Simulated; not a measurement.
SmTe:
```xyz
2
Lattice="0.0000 3.2664 3.2664 3.2664 0.0000 3.2664 3.2664 3.2664 0.0000" Properties=species:S:1:pos:R:3 pbc="T T T"
Sm     0.0000     0.0000     0.0000
Te     3.2664     3.2664     3.2664
```
The run started spin-polarised and ended ferromagnetic.

Relaxed with r²SCAN. Special points in fractions of this cell's reciprocal vectors: Γ (0.000, 0.000, 0.000); X (0.500, 0.000, 0.500); U (0.625, 0.250, 0.625); K (0.375, 0.375, 0.750); L (0.500, 0.500, 0.500); W (0.500, 0.250, 0.750).

### Question
List the band energies nearest the Fermi level at these points for plane-wave PAW r²SCAN.

### Answer
In eV from the Fermi level; about four levels below and three above (degenerate sets whole), none deeper than 8.9 eV; points with the same levels are listed once.

```
k                                  below                above
---  -----------------------------------  -------------------
Γ ↑  -2.26 -2.26 -2.26 -1.01 -1.01 -1.01       0.19 0.19 0.19
X ↑              -0.74 -0.20 -0.08 -0.08       0.85 2.26 2.37
U ↑              -0.98 -0.24 -0.21 -0.15       0.67 0.84 3.08
L ↑              -1.01 -0.26 -0.17 -0.17  0.79 2.58 2.91 2.91
W ↑              -0.98 -0.22 -0.22 -0.16       0.85 1.80 1.80
Γ ↓                    -2.10 -2.10 -2.10       1.48 1.48 1.48
X ↓              -3.89 -2.74 -2.74 -0.22       3.14 3.39 3.97
U ↓                    -3.82 -3.73 -3.07       1.01 3.80 3.93
L ↓                    -5.01 -3.36 -3.36  2.48 3.77 3.87 3.87
W ↓                    -3.69 -3.54 -3.54       2.15 2.15 3.40
```

Space group Fm-3m (rock salt). The workflow started from a Materials Project entry (that database holds measured and hypothetical structures alike); the Crystallography Open Database files this formula in space group No. 225, but the cells were not matched. Whether it is the stable phase at ambient conditions was not checked. The cell was relaxed with r²SCAN under the symmetry of its start; its stability against distortions is not shown here. The final state is ferromagnetic, the only order run, not a proven ground state. The cell computed holds one magnetic atom, so no antiferromagnetic order was within reach. The 4f shell is in the valence, and the state reached may lie above the lowest one. Other orbital occupations within this spin state were not tried. No Hubbard U is applied. The computed state is metallic, whereas real SmTe is a semiconductor at ambient pressure. Scalar-relativistic: spin–orbit coupling is off unless named, which matters more the heavier the elements.

Potentials: the later of the program's two PAW sets.
